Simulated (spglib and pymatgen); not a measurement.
# AgCl in P2₁/m

Space group P2₁/m (No. 11); a = 3.9269 Å, b = 4.0030 Å, c = 5.5994 Å, α = 90.00°, β = 95.63°, γ = 90.00°

| atom | site | symmetry | x | y | z |
|---|---|---|---|---|---|
| Ag | 2e | m | 0.1840 | 0.2500 | 0.2181 |
| Cl | 2e | m | 0.2923 | 0.2500 | 0.7374 |

**Question.** Generate every atomic position in the conventional cell.

**Answer.** 4 atoms, in fractional coordinates:

```csv
atom,x,y,z
Ag,0.1840,0.2500,0.2181
Ag,0.8160,0.7500,0.7819
Cl,0.2923,0.2500,0.7374
Cl,0.7077,0.7500,0.2626
```

Structure: Materials Project mp-570687, relaxed with DFT. (spglib and pymatgen; tolerance 0.01 Å.)
